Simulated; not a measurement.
B:
```
CELL_PARAMETERS angstrom
      5.03987     0.00000     0.00000
     -2.51994     4.36466     0.00000
      0.00000     0.00000    26.00000
ATOMIC_POSITIONS crystal
  B  0.00000 0.33154 0.50000
  B  0.00000 0.66846 0.50000
  B  0.33154 0.00000 0.50000
  B  0.33154 0.33154 0.50000
  B  0.33333 0.66667 0.50000
  B  0.66846 0.00000 0.50000
  B  0.66667 0.33333 0.50000
  B  0.66846 0.66846 0.50000
```
The layer is periodic in x and y and isolated along z.

In-plane strain on the r²SCAN+D4-relaxed layer, atoms relaxed; r²SCAN+D4 (plane waves, PAW). Strained cells keep their symmetry and size, so buckling under compression is not allowed; words on stability below refer to the unstrained layer.

```tsv
strain x / y (%)	ΔE (meV/atom)	tension xx (N/m)	tension yy (N/m)	work function (eV)
-4 / -4	84.0	-13.41	-13.41	3.99
-2 / -2	19.9	-6.08	-6.08	4.07
-1 / 0	___	___	___	___
0 / 0	0.0	0.01	0.01	4.13
1 / 0	2.0	2.28	0.41	4.14
2 / 2	18.1	5.03	5.03	4.17
4 / 4	___	___	___	___
```

**Question.** Some entries are withheld; supply them.

**Answer.** 
- 4 / 4, ΔE (meV/atom): 68.7
- 4 / 4, tension xx (N/m): 9.14
- 4 / 4, tension yy (N/m): 9.14
- 4 / 4, work function (eV): 4.18
- -1 / 0, ΔE (meV/atom): 2.0
- -1 / 0, tension xx (N/m): -2.42
- -1 / 0, tension yy (N/m): -0.43
- -1 / 0, work function (eV): 4.11

Space group P6/mmm (α boron sheet). The layer was typed in or built on a layer type; whether it exists free-standing was not checked. It is flat by the symmetry kept. The cell was relaxed with r²SCAN+D4 under the symmetry of its start. At this level the flat layer is dynamically unstable (imaginary phonons).

Potentials: the later of the program's two PAW sets.
